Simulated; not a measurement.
RbAlF₄ in space group P4/mmm (No. 123; Rb on 1a, Al on 1d, F on 2h, F on 2e) under volume change, the unnamed program at the PBE level (PAW), shape and atoms relaxed at each volume.

```
V (Å³/atom)  E − E(relaxed) (meV/atom)     P (GPa)  gap on the k-mesh (eV)
-----------  -------------------------  ----------  ----------------------
13.448                            23.6        6.28                    7.38
13.891                      (withheld)  (withheld)              (withheld)
14.335                             2.3        1.72                    7.03
14.778                             0.0        0.01                    6.86
15.221                             2.0       -1.44                    6.69
15.665                      (withheld)  (withheld)              (withheld)
16.108                            16.3       -3.60                    6.35
```

Question: Some entries are withheld; supply them.

Answer: 
- 13.891, E − E(relaxed) (meV/atom): 9.8
- 13.891, P (GPa): 3.77
- 13.891, gap on the k-mesh (eV): 7.20
- 15.665, E − E(relaxed) (meV/atom): 7.7
- 15.665, P (GPa): -2.62
- 15.665, gap on the k-mesh (eV): 6.52

Question: What does a third-order Birch–Murnaghan fit give for V₀, B₀ and B′?

Answer: V₀ = 14.78 Å³/atom, B₀ = 52.2 GPa, B′ = 5.2.

Question: How does the gap respond to pressure near equilibrium?

Answer: dE_g/d ln V ≈ -5.7 eV, so dE_g/dP = −(dE_g/d ln V)/B₀ ≈ 110 meV/GPa (for the gap sampled on this mesh).

The workflow started from a Materials Project entry (that database holds measured and hypothetical structures alike); the Crystallography Open Database files this formula in space group No. 123, but the cells were not matched. Its standing as an ambient phase is unchecked. The PBE relaxation kept the symmetry of its start; its stability against distortions is not shown here. Spin–orbit coupling is left out wherever it is not named.

Potentials: the later of the program's two PAW sets.
